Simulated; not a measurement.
A run. Input:

Input:
```yaml
crystal:
  lattice:
    - [5.6855855222, 0.0, 0.0]
    - [-2.8427927611, 4.9238614976, 0.0]
    - [0.0, 0.0, 4.6204491429]
  atoms:
    - { symbol: Ti, position: [0.170625861, 0.3412517221, 0.75] }
    - { symbol: Ti, position: [0.829374139, 0.6587482779, 0.25] }
    - { symbol: Ti, position: [0.829374139, 0.170625861, 0.25] }
    - { symbol: Ti, position: [0.170625861, 0.829374139, 0.75] }
    - { symbol: Ti, position: [0.6587482779, 0.829374139, 0.75] }
    - { symbol: Ti, position: [0.3412517221, 0.170625861, 0.25] }
    - { symbol: Ga, position: [0.6666666667, 0.3333333333, 0.75] }
    - { symbol: Ga, position: [0.3333333333, 0.6666666667, 0.25] }
kpoints:
  mp_grid: { grid: [8, 8, 9] }
  band_path:
    path:
      - [[0.0, 0.0, 0.0], [0.5, 0.0, 0.0], [0.3333333333, 0.3333333333, 0.0], [0.0, 0.0, 0.0], [0.0, 0.0, 0.5], [0.5, 0.0, 0.5], [0.3333333333, 0.3333333333, 0.5], [0.0, 0.0, 0.5]]  # Γ-M-K-Γ-A-L-H-A
      - [[0.5, 0.0, 0.5], [0.5, 0.0, 0.0]]  # L-M
      - [[0.3333333333, 0.3333333333, 0.5], [0.3333333333, 0.3333333333, 0.0]]  # H-K
    npoints: 12
hamiltonian:
  xc: r2scan
  pseudopotentials: { paw: { folder: ./paw }, kind: paw }
scf:
  n_extra_bands: 16
  convergence: { dr2_threshold: 0.0000000001 }
  occupations: { method: gaussian, width: 0.1 }
checkpoint: { write: metal.run }
output:
  forces: true
  stress: true
  eigenvalues: true
  cutoff_correction: 700 eV
  dos:
    e_range: [-15.0, 12.0]
    de: 0.05
    nscf_kmesh: { grid: [13, 13, 14] }
    projected: { site_lists: { cell: [Ga, Ti] } }
```

Output (shortened):

```
Pseudopotential: Ti, paw, valence charge 12
Pseudopotential: Ga, paw, valence charge 13
Functional definition: r2SCAN
Crystal: 8 atoms, lattice volume = 129.350 Å³
Basis set: ecut = 500 eV, 3335 PW (Γ), exchange–correlation on 180×180×144 points (64 copies of the dense FFT grid, shifted against one another)
Bands: 65, of which v1, the nominal top of the filled ones, is band 49 counted from 1 (48 counted from 0)
Symmetry: 24 space group operations
Space group: P63/mmc (ITA 194), of the structure as read, at distance tolerance 5.1e-5 Å
k-points: 50 of 576
SCF iter   1: F=—  HF=-22610.213760 eV  |F-HF|=—  |Δ(HF+E_count)|=         —  Δρ=5.41e-2  dr2=3.93e0  dr2_τ=1.33e-1  ethr=3.10e-3  ⟨swp⟩=5.5  Hψ=10582  notcnv=0
preconditioner: auto → Kerker (q_TF=auto, 2.605 Å⁻¹)
SCF iter   2: F=—  HF=-22609.739302 eV  |F-HF|=—  |Δ(HF+E_count)|=   4.74e-1  Δρ=2.78e-2  dr2=1.04e0  dr2_τ=1.65e-2  ethr=3.10e-3  ⟨swp⟩=2.0  Hψ=5346  notcnv=0  defer=454
SCF iter   3: F=—  HF=-22609.699045 eV  |F-HF|=—  |Δ(HF+E_count)|=   4.03e-2  Δρ=1.10e-2  dr2=2.62e-1  dr2_τ=2.88e-3  ethr=1.06e-3  ⟨swp⟩=2.0  Hψ=4394  notcnv=0  defer=454
SCF iter   4: F=—  HF=-22609.668690 eV  |F-HF|=—  |Δ(HF+E_count)|=   3.04e-2  Δρ=5.11e-3  dr2=3.20e-2  dr2_τ=7.77e-4  ethr=2.67e-4  ⟨swp⟩=2.0  Hψ=4413  notcnv=0  defer=454
SCF iter   5: F=—  HF=-22609.665412 eV  |F-HF|=—  |Δ(HF+E_count)|=   3.28e-3  Δρ=1.29e-3  dr2=2.47e-3  dr2_τ=3.52e-5  ethr=3.26e-5  ⟨swp⟩=2.0  Hψ=4301  notcnv=0  defer=451
SCF iter   6: F=—  HF=-22609.665095 eV  |F-HF|=—  |Δ(HF+E_count)|=   3.17e-4  Δρ=2.99e-4  dr2=6.87e-5  dr2_τ=2.77e-6  ethr=2.52e-6  ⟨swp⟩=2.0  Hψ=3739  notcnv=0  defer=445
SCF iter   7: F=—  HF=-22609.665157 eV  |F-HF|=—  |Δ(HF+E_count)|=   6.15e-5  Δρ=1.03e-4  dr2=1.60e-5  dr2_τ=1.74e-7  ethr=7.01e-8  ⟨swp⟩=2.0  Hψ=4104  notcnv=0  defer=440
SCF iter   8: F=—  HF=-22609.665153 eV  |F-HF|=—  |Δ(HF+E_count)|=   3.95e-6  Δρ=1.79e-5  dr2=5.29e-7  dr2_τ=1.63e-8  ethr=1.63e-8  ⟨swp⟩=2.0  Hψ=3562  notcnv=0  defer=440
SCF iter  12: F=-22609.665230 eV  HF=-22609.665230 eV  |F-HF|=1.82e-11  |Δ(HF+E_count)|=  8.73e-11  Δρ=9.56e-8  dr2=7.39e-12  dr2_τ=3.59e-13  ethr=1.00e-12  ⟨swp⟩=9.8  Hψ=12554  notcnv=0
SCF 1 converged in 12 iterations: F = -22609.665230 eV  dr2 = 7.39e-12
NSCF: frozen V_eff on 111 k-points
NSCF: frozen V_eff on 168 k-points
SCF converged after 12 iterations
Free energy (F): -22609.665230 eV
Harris-Foulkes:  -22609.665230 eV  (|F-HF|=1.82e-11)
Internal energy: -22609.642612 eV  (E = F + TS)
E sigma→0 (E₀):  -22609.653921 eV
Entropy (-TS):   -0.022618 eV (-2.827 meV/atom)
Estimated correction to a cutoff of 700 eV: -0.024456 eV
Fermi energy:    13.520237 eV
--- Per-component energies (eV) ---
  E_band       = -971.537080
  E_kinetic    = 1914.363587
  E_local      = -7318.825430  (includes V_loc(G=0)·N_el)
  E_nonlocal   = 177.278099
  E_hartree    = 3594.064565
  E_xc         = -790.098012
  E_vxc        = -1084.474800  (∫ρ·V_xc dr)
  E_paw        = -10314.884595  (= ΣΔE_a)
  E_vpaw       = -1916.880671  (= ΣTr[D̂ρ^β])
  E_aug_tail   = -0.000080  (compensation charges beyond the density's cutoff)
  E_vtau       = 68.873147  (kinetic-family band-sum trace: ∫τ·v_τ [+ j·A + Jᵃ·Aᵃ] dr)
  E_ewald      = -9868.713877
  E_core_change = -2.826869  (= ΣΔE_core)
  E_smearing   = -0.022618  (= −TS)
  E_closure    =  0.000000  (closes the sum)
  Σ components = -22609.665230   (vs F -22609.665230, Δ=0.00e0)
  [band-id]    e_kinetic+e_local+e_nonlocal+2·e_hartree+e_vxc+e_vpaw+e_augmentation_tail+e_vtau = -971.537018   (vs E_band -971.537080, Δ=6.27e-5)
--- Forces (eV/Å), atoms counted from 1 ---
  atom   1  Ti     0.00000000    -0.00022054     0.00000000
  atom   2  Ti     0.00000000     0.00022054     0.00000000
  atom   3  Ti     0.00019100    -0.00011027     0.00000000
  atom   4  Ti    -0.00019100     0.00011027     0.00000000
  atom   5  Ti     0.00019100     0.00011027     0.00000000
  atom   6  Ti    -0.00019100    -0.00011027     0.00000000
  atom   7  Ga     0.00000000     0.00000000     0.00000000
  atom   8  Ga     0.00000000     0.00000000     0.00000000
  max |Σ_I F_I| component: 4.02e-18 eV/Å
--- Stress (GPa, compression-positive) ---
       -0.001558       0.000000       0.000000
        0.000000      -0.001558       0.000000
        0.000000       0.000000      -0.001119
  P = ⅓ Tr σ = -0.0014 GPa (-0.014 kbar)
--- Band table (eV; the first three rows and the last of 50) ---
  k-point 0: bands = ["-45.4662", "-45.3615", "-45.3535", "-45.3535", "-45.3035", "-45.3035", "-20.9428", "-20.9412", "-20.8016", "-20.7890", "-20.7890", "-20.7285", "-20.7285", "-20.7193", "-20.7193", "-20.5576", "-20.4681", "-20.4681", "-20.4050", …
  k-point 1: bands = ["-45.4630", "-45.3647", "-45.3520", "-45.3520", "-45.3050", "-45.3050", "-20.9413", "-20.9372", "-20.8208", "-20.8208", "-20.7943", "-20.7439", "-20.7439", "-20.6774", "-20.6774", "-20.5521", "-20.4616", "-20.4616", "-20.4190", …
  k-point 2: bands = ["-45.4540", "-45.3738", "-45.3476", "-45.3476", "-45.3093", "-45.3093", "-20.9371", "-20.9287", "-20.8585", "-20.8585", "-20.7809", "-20.7809", "-20.7698", "-20.6112", "-20.6112", "-20.5363", "-20.4590", "-20.4503", "-20.4503", …
  k-point 49: bands = ["-45.3853", "-45.3845", "-45.3661", "-45.3503", "-45.3295", "-45.3267", "-20.8659", "-20.8530", "-20.7996", "-20.7842", "-20.7466", "-20.7203", "-20.6324", "-20.6233", "-20.6130", "-20.5994", "-20.5208", "-20.5115", "-20.4222", …
```

Cost: roughly 3 core-minutes on shared cores.

Space group P6_3/mmc. The first step of the workflow began from a Materials Project structure, measured or hypothetical; the Crystallography Open Database files this formula in space group No. 194, but the cells were not matched. Its standing as an ambient phase is unchecked. Symmetry was held in the r²SCAN relaxation; whether a distortion lowers the energy is not shown. The run is not spin-polarised. Scalar-relativistic: spin–orbit coupling is off unless named, which matters more the heavier the elements.

Potentials: the earlier of the program's two PAW sets. The files were generated under PBE; for other functionals the program regenerates the frozen cores, and for LDA and PBEsol the local potential too.

The program is a plane-wave DFT code.
